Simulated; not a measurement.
## How far is this TiGe2 from the hull?

Level of theory: DFT PBE, scalar-relativistic, plane waves, PAW. All cells share a 420 eV cutoff and Γ-centred k meshes spaced at most about 0.3 Å⁻¹ (about 0.25 or finer for metals, 2π included). Cells run with spin keep no moment; the others have no spin polarisation.

Formation energies are uncorrected and refer to the elements' standard structures at the same level.

These are static total energies at zero pressure.

The competitors are the elements and 5 reference phases of this chemical system (from databases or known types: Ti5Ge3, Ti5Ge4, Ti6Ge5, TiGe, TiGe2), relaxed at the same level; other known phases may be missing.

The candidate was reached from: random cell.

```cif
data_structure
_symmetry_space_group_name_H-M 'P6/mmm'
_symmetry_Int_Tables_number 191
_cell_length_a 4.8566
_cell_length_b 4.8566
_cell_length_c 2.6567
_cell_angle_alpha 90.000
_cell_angle_beta 90.000
_cell_angle_gamma 120.000
_cell_volume 54.27
loop_
_atom_site_label
_atom_site_type_symbol
_atom_site_symmetry_multiplicity
_atom_site_Wyckoff_symbol
_atom_site_fract_x
_atom_site_fract_y
_atom_site_fract_z
_atom_site_occupancy
Ti1 Ti 1 b 0.00000 0.00000 0.50000 1
Ge1 Ge 2 d 0.33333 0.66667 0.50000 1
```

Question: Where does it stand against these competitors?

Answer: Not the lowest form: another structure of the same formula lies lower. Its formation energy is 0.219 eV/atom. The lowest competing phase at this composition is this:

```json
{"phase": "TiGe2", "space group": "Fddd (No. 70)", "source": "COD", "share of atoms": "1.0000", "ΔE_f (eV/atom)": "-0.424"}
```

The candidate lies 0.64 eV/atom above this phase. The candidate matches no cell in the subsets of the Crystallography Open Database and the Materials Project at hand. The margin is far too high for a likely synthesis.
